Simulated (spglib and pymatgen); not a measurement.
```cif
data_Al4Cl12
_chemical_formula_sum 'Al4 Cl12'
_space_group_name_H-M_alt 'C2/m'
_space_group_IT_number 12
_space_group_name_Hall '-C 2y'
_cell_length_a 5.95621
_cell_length_b 10.31054
_cell_length_c 6.29213
_cell_angle_alpha 90.000
_cell_angle_beta 107.736
_cell_angle_gamma 90.000
loop_
_atom_site_label
_atom_site_type_symbol
_atom_site_symmetry_multiplicity
_atom_site_Wyckoff_symbol
_atom_site_fract_x
_atom_site_fract_y
_atom_site_fract_z
_atom_site_occupancy
Al1 Al 4 g 0.00000 0.16660 0.00000 1
Cl1 Cl 4 i 0.21119 0.00000 0.22151 1
Cl2 Cl 8 j 0.25064 0.32033 0.22058 1
```

Task: Treat the ions as point charges Al +3, Cl -1: what are the Madelung potentials and the lattice sum per formula unit?

Result: Ewald energy -51.82 eV per AlCl3 (-5000 kJ/mol). Potentials: Al (4g) -22.80 V, Cl (4i) 11.66 V, Cl (8j) 11.79 V (zero of potential: the cell average). This is the point-charge term alone, without repulsion, polarisation or covalency.

The structure is the DFT-relaxed one (GGA, GGA+U or r2SCAN) of Materials Project entry mp-25469. Worked out with spglib and pymatgen to 0.01 Å.
